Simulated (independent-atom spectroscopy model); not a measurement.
# X-ray reflectivity of TiSi₂ / SrTiO₃

Simulated: specular X-ray reflectivity by Parratt recursion with Névot-Croce roughness and Henke factors; no beam divergence or background; θ is the grazing angle of incidence, not 2θ. Photon energy 17479.3 eV; layers from the top.

```csv
layer,density (g/cm³),thickness (nm),roughness of its top (nm)
TiSi₂,3.98,14.5,0.64
SrTiO₃,5.12,substrate,0.89
```

(θ (°), log₁₀ R): (0.080, -0.01), (0.110, -0.02), (0.140, -0.20), (0.170, -1.31), (0.200, -1.56), (0.230, -2.15), (0.260, -2.56), (0.290, -2.53), (0.320, -2.69), (0.350, -3.05), (0.380, -3.39), (0.410, -3.41), (0.440, -3.46), (0.470, -3.69), (0.500, -4.01), (0.530, -4.14), (0.560, -4.15), (0.590, -4.28), (0.620, -4.54), (0.650, -4.76), (0.680, -4.82), (0.710, -4.90), (0.740, -5.08), (0.770, -5.31), (0.800, -5.45), (0.830, -5.53), (0.860, -5.66), (0.890, -5.85), (0.920, -6.04), (0.950, -6.17), (0.980, -6.28), (1.010, -6.44), (1.040, -6.63), (1.070, -6.80), (1.100, -6.93), (1.130, -7.08), (1.160, -7.25), (1.190, -7.43), (1.220, -7.60), (1.250, -7.75), (1.280, -7.92), (1.310, -8.10), (1.340, -8.28), (1.370, -8.45), (1.400, -8.63), (1.430, -8.81), (1.460, -9.00)

The reflectivity stays below one half from 0.17° on. Away from its ends the grid shows 1 minimum deeper than 0.02 in log₁₀ R, and log₁₀ R is -9.0 at 1.46°.
